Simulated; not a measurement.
How far is this ZnSe₅ from the hull?

All numbers below come from an electronic-structure code, DFT PBE, scalar-relativistic, plane waves, PAW. Settings: cutoff 420 eV, Γ-centred meshes spaced at most about 0.3 Å⁻¹, and about 0.25 Å⁻¹ or finer for metals (2π included), Gaussian smearing. No spin polarisation.

Formation energies are uncorrected and refer to the elements' standard structures at the same level.

Temperature and zero-point effects are left out. The reference form of Se is held partly by dispersion forces, which this level lacks.

The competitors are the elements and 2 reference phases of this chemical system (from databases or known types: ZnSe, ZnSe2), relaxed at the same level; other known phases may be missing.

The candidate was reached from: Zr5Sn type (P-62m).

```yaml
crystal:
  lattice:
    - [6.40002, 0.00000, 0.00000]
    - [-3.20001, 5.54258, 0.00000]
    - [0.00000, 0.00000, 3.66542]
  atoms:
    - { symbol: Zn, position: [0.00000, 0.00000, 0.00000] }
    - { symbol: Se, position: [0.66667, 0.33333, 0.00000] }
    - { symbol: Se, position: [0.33333, 0.66667, 0.00000] }
    - { symbol: Se, position: [0.00000, 0.31892, 0.50000] }
    - { symbol: Se, position: [0.68108, 0.68108, 0.50000] }
    - { symbol: Se, position: [0.31892, 0.00000, 0.50000] }
```

Question: Into what would it decompose?

Answer: Its formation energy is 0.244 eV/atom. The lowest competing mixture at this composition is this:

```
phase      space group             source  share of atoms  ΔE_f (eV/atom)
   Se                -            element          0.6667           0.000
 ZnSe  F-43m (No. 216)  Materials Project          0.3333          -0.713
```

The mixture lies at -0.238 eV/atom, and the candidate lies 0.48 eV/atom above it. The candidate matches no cell in the subsets of the Crystallography Open Database and the Materials Project at hand. The margin is far too high for a likely synthesis.
